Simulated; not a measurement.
A run. Input:

Input:
```yaml
crystal:
  lattice:
    - [3.1826008209, 0.0, 0.0]
    - [-1.5913004104, 2.756213161, 0.0]
    - [0.0, 0.0, 5.1853765239]
  atoms:
    - { symbol: Ga, position: [0.6666666667, 0.3333333333, 0.0009073502] }
    - { symbol: Ga, position: [0.3333333333, 0.6666666667, 0.5009073502] }
    - { symbol: N, position: [0.6666666667, 0.3333333333, 0.6242926498] }
    - { symbol: N, position: [0.3333333333, 0.6666666667, 0.1242926498] }
kpoints:
  mp_grid: { grid: [10, 10, 6] }
  band_path:
    path:
      - [[0.0, 0.0, 0.0], [0.5, 0.0, 0.0], [0.3333333333, 0.3333333333, 0.0], [0.0, 0.0, 0.0], [0.0, 0.0, 0.5], [0.5, 0.0, 0.5], [0.3333333333, 0.3333333333, 0.5], [0.0, 0.0, 0.5]]  # Γ-M-K-Γ-A-L-H-A
      - [[0.5, 0.0, 0.5], [0.5, 0.0, 0.0]]  # L-M
      - [[0.3333333333, 0.3333333333, 0.5], [0.3333333333, 0.3333333333, 0.0]]  # H-K
      - [VBM, CBM]
    npoints: 12
basis: { xc_grid: 2 }
hamiltonian:
  xc: pbesol
  pseudopotentials: { kind: paw }
scf:
  n_extra_bands: 8
  convergence: { dr2_threshold: 0.0000000001 }
  occupations: { method: fixed }
checkpoint: { write: static.run }
output:
  forces: true
  stress: true
  eigenvalues: true
  cutoff_correction: 700 eV
  dos:
    e_range: [-15.0, 12.0]
    de: 0.05
    nscf_kmesh: { grid: [15, 15, 8] }
    projected: { site_lists: { cell: [Ga, N] } }
```

Output (shortened):

```
Pseudopotential: Ga, paw, valence charge 13
Pseudopotential: N, paw, valence charge 5
Functional definition: PBEsol
Crystal: 4 atoms, lattice volume = 45.486 Å³
Basis set: ecut = 420 eV, 893 PW (Γ), exchange–correlation on 48×48×72 points (8 copies of the dense FFT grid, shifted against one another)
Bands: 26, of which v1, the nominal top of the filled ones, is band 18 counted from 1 (17 counted from 0)
Symmetry: 12 space group operations
Space group: P63mc (ITA 186), of the structure as read, at distance tolerance 3.6e-5 Å
k-points: 56 of 600 (time reversal used)
SCF iter   1: F=—  HF=-8245.714332 eV  |F-HF|=—  |Δ(HF+E_count)|=         —  Δρ=1.27e-2  dr2=7.11e-2  ethr=1.77e-3  ⟨swp⟩=4.2  Hψ=4941  notcnv=0  defer=273
preconditioner: auto → Resta (q_TF=auto, 2.624 Å⁻¹)
SCF iter   2: F=—  HF=-8245.694197 eV  |F-HF|=—  |Δ(HF+E_count)|=   2.01e-2  Δρ=1.72e-3  dr2=1.22e-3  ethr=1.97e-4  ⟨swp⟩=2.0  Hψ=2144  notcnv=0  defer=335
SCF iter   3: F=—  HF=-8245.694103 eV  |F-HF|=—  |Δ(HF+E_count)|=   9.43e-5  Δρ=8.62e-4  dr2=2.45e-4  ethr=3.40e-6  ⟨swp⟩=2.5  Hψ=2085  notcnv=0  defer=334
SCF iter   4: F=—  HF=-8245.694129 eV  |F-HF|=—  |Δ(HF+E_count)|=   2.65e-5  Δρ=1.91e-4  dr2=1.61e-5  ethr=6.80e-7  ⟨swp⟩=2.9  Hψ=2516  notcnv=0  defer=157
SCF iter   5: F=—  HF=-8245.694103 eV  |F-HF|=—  |Δ(HF+E_count)|=   2.68e-5  Δρ=9.92e-5  dr2=2.88e-6  ethr=4.48e-8  ⟨swp⟩=2.0  Hψ=2301  notcnv=0  defer=156
SCF iter   6: F=—  HF=-8245.694103 eV  |F-HF|=—  |Δ(HF+E_count)|=   1.31e-7  Δρ=1.96e-5  dr2=1.22e-7  ethr=7.99e-9  ⟨swp⟩=2.2  Hψ=2305  notcnv=0  defer=156
SCF iter   7: F=—  HF=-8245.694103 eV  |F-HF|=—  |Δ(HF+E_count)|=   1.71e-8  Δρ=2.96e-6  dr2=3.07e-9  ethr=3.40e-10  ⟨swp⟩=2.0  Hψ=1628  notcnv=0  defer=156
SCF iter   8: F=—  HF=-8245.694103 eV  |F-HF|=—  |Δ(HF+E_count)|=   5.02e-9  Δρ=5.30e-7  dr2=1.46e-10  ethr=8.52e-12  ⟨swp⟩=2.5  Hψ=2349  notcnv=0  defer=156
SCF iter   9: F=-8245.694103 eV  HF=-8245.694103 eV  |F-HF|=3.64e-12  |Δ(HF+E_count)|=  1.46e-10  Δρ=1.03e-7  dr2=3.89e-12  ethr=1.00e-12  ⟨swp⟩=8.8  Hψ=6981  notcnv=0
SCF 1 converged in 9 iterations: F = -8245.694103 eV  dr2 = 3.89e-12
NSCF: frozen V_eff on 28 k-points
NSCF: frozen V_eff on 28 k-points
NSCF: frozen V_eff on 21 k-points
NSCF: frozen V_eff on 3 k-points
NSCF: frozen V_eff on 3 k-points
NSCF: frozen V_eff on 3 k-points
NSCF: frozen V_eff on 3 k-points
NSCF: frozen V_eff on 3 k-points
NSCF: frozen V_eff on 3 k-points
NSCF: frozen V_eff on 124 k-points
NSCF: frozen V_eff on 135 k-points
SCF converged after 9 iterations
Free energy (F): -8245.694103 eV
Harris-Foulkes:  -8245.694103 eV  (|F-HF|=3.64e-12)
Internal energy: -8245.694103 eV  (E = F + TS)
E sigma→0 (E₀):  -8245.694103 eV
Estimated correction to a cutoff of 700 eV: -0.015004 eV
Fermi energy:    9.623524 eV
--- Per-component energies (eV) ---
  E_band       = -13.127235
  E_kinetic    = 493.540097
  E_local      = -3897.350094  (includes V_loc(G=0)·N_el)
  E_nonlocal   = 951.064067
  E_hartree    = 1790.902173
  E_xc         = -255.412553
  E_vxc        = -267.771704  (∫ρ·V_xc dr)
  E_paw        = -4152.064254  (= ΣΔE_a)
  E_vpaw       = -874.414019  (= ΣTr[D̂ρ^β])
  E_aug_tail   = 0.000111  (compensation charges beyond the density's cutoff)
  E_ewald      = -3178.155804
  E_core_change = 1.782153  (= ΣΔE_core)
  E_smearing   =  0.000000  (= −TS)
  E_closure    = 0.000000  (closes the sum)
  Σ components = -8245.694103   (vs F -8245.694103, Δ=0.00e0)
  [band-id]    e_kinetic+e_local+e_nonlocal+2·e_hartree+e_vxc+e_vpaw+e_augmentation_tail = -13.127196   (vs E_band -13.127235, Δ=3.91e-5)
--- Forces (eV/Å), atoms counted from 1 ---
  atom   1  Ga     0.00000000     0.00000000     0.00000445
  atom   2  Ga     0.00000000     0.00000000     0.00000445
  atom   3  N      0.00000000     0.00000000    -0.00000428
  atom   4  N      0.00000000     0.00000000    -0.00000428
  max |Σ_I F_I| component: 3.57e-7 eV/Å
--- Stress (GPa, compression-positive) ---
       -0.001943       0.000000       0.000000
        0.000000      -0.001943       0.000000
        0.000000       0.000000       0.002063
  P = ⅓ Tr σ = -0.0006 GPa (-0.006 kbar)
--- Band table (eV; the first three rows and the last of 56) ---
  k-point 0: bands = ["-6.3867", "-5.4542", "-3.8609", "-3.8454", "-3.8454", "-3.7837", "-3.7837", "-3.5887", "-3.5887", "-3.4889", "-3.4889", "-2.2224", "2.4684", "8.5760", "8.5760", "9.5792", "9.6235", "9.6235", "11.4987", "13.8254", "18.7297", "19.4404", …
  k-point 1: bands = ["-6.3043", "-5.4856", "-3.8440", "-3.8440", "-3.8387", "-3.7903", "-3.7903", "-3.5794", "-3.5794", "-3.4933", "-3.4933", "-2.5121", "2.9850", "8.6424", "8.6424", "8.7594", "9.5503", "9.5503", "12.1871", "13.8804", "18.5371", "19.4721", …
  k-point 2: bands = ["-6.0851", "-5.5976", "-3.8378", "-3.8378", "-3.8066", "-3.8066", "-3.7464", "-3.5565", "-3.5565", "-3.5070", "-3.5070", "-3.0670", "4.2146", "7.3111", "8.8276", "8.8276", "9.3514", "9.3514", "13.1811", "13.9712", "18.1361", "18.5601", …
  k-point 55: bands = ["-5.2855", "-5.2855", "-3.7319", "-3.7319", "-3.7043", "-3.7043", "-3.5789", "-3.5789", "-3.5318", "-3.5318", "-1.8194", "-1.8194", "3.3909", "3.3909", "5.5170", "5.5170", "8.0963", "8.0963", "15.7581", "15.7581", "17.0701", "17.0701", …
```

Cost: very roughly 27 core-seconds on shared cores.

Space group P6_3mc (wurtzite). Symmetry was held in the PBEsol relaxation. Scalar-relativistic: spin–orbit coupling is off unless named, which matters more the heavier the elements.

Potentials: the later of the program's two PAW sets.

The program is a plane-wave DFT code.
